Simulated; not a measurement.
Phonons of hypothetical Ir (simple cubic) at X = (0.5, 0.0, 0.0), M = (0.5, 0.5, 0.0), R = (0.5, 0.5, 0.5).

hypothetical Ir (simple cubic)

```
CELL_PARAMETERS angstrom
      2.57029     0.00000     0.00000
      0.00000     2.57029     0.00000
      0.00000     0.00000     2.57029
ATOMIC_POSITIONS crystal
  Ir 0.00000 0.00000 0.00000
```

The numbers are results of PBE (plane waves to 420 eV, PAW, scalar-relativistic), not measurements. DFPT wavenumbers on a 18×18×18 k mesh, in cm⁻¹ and rounded to 5; i marks imaginary ones, q is in fractions of the reciprocal vectors of the cell shown, and the three acoustic modes at Γ are left out. A frozen-phonon check on another mesh gave 50i cm⁻¹ for the mode of 67i cm⁻¹ at M = (0.5, 0.5, 0.0), so these values are in doubt. Ir is run without spin polarisation. Ir was placed on the given prototype; in this space group it isn't among the measured cells at hand, so it is a hypothetical phase, unless it forms under other conditions; the measured ambient cells at hand have space group No. 225. Ir was relaxed with its symmetry unable to fall. Spin-orbit coupling is left out, though Ir is heavy.

```json
[
 {"q": "X = (0.5, 0.0, 0.0)", "wavenumbers (cm⁻¹)": "60i (×2), 50"},
 {"q": "M = (0.5, 0.5, 0.0)", "wavenumbers (cm⁻¹)": "65i, 40 (×2)"},
 {"q": "R = (0.5, 0.5, 0.5)", "wavenumbers (cm⁻¹)": "140 (×3)"}
]
```

The structure is unstable at this level: it has imaginary modes at both X and M. Which of the two is lowest isn't settled, as 60i and 65i cm⁻¹ lie closer together than the two results for the mode at M.

Highest mode: 140 cm⁻¹ at R = (0.5, 0.5, 0.5).
